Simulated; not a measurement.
Question: Each is relaxed and computed with PBEsol (plane waves, PAW). Which is the only metal?
A. AlN, rock salt
B. LaC, rock salt
C. NaCl, rock salt
D. SiC, P6_422 (Si on 3c, C on 3d)

Answer: B, LaC, rock salt. LaC: metal; AlN: gap 4.55 eV (indirect); NaCl: gap 5.01 eV (direct); SiC: gap 0.77 eV (indirect). Typed or built starts, not in the databases checked: LaC, rock salt; SiC, P6_422 (Si on 3c, C on 3d). Not the usual ambient phase: AlN, rock salt; SiC, P6_422 (Si on 3c, C on 3d). Unstable at this level: LaC, rock salt. All cells were relaxed under the symmetry of their starts (and spin orders); stability against distortions was not tested throughout. Scalar-relativistic: spin–orbit coupling is off unless named, which matters more the heavier the elements.

Potentials: the later of the program's two PAW sets.
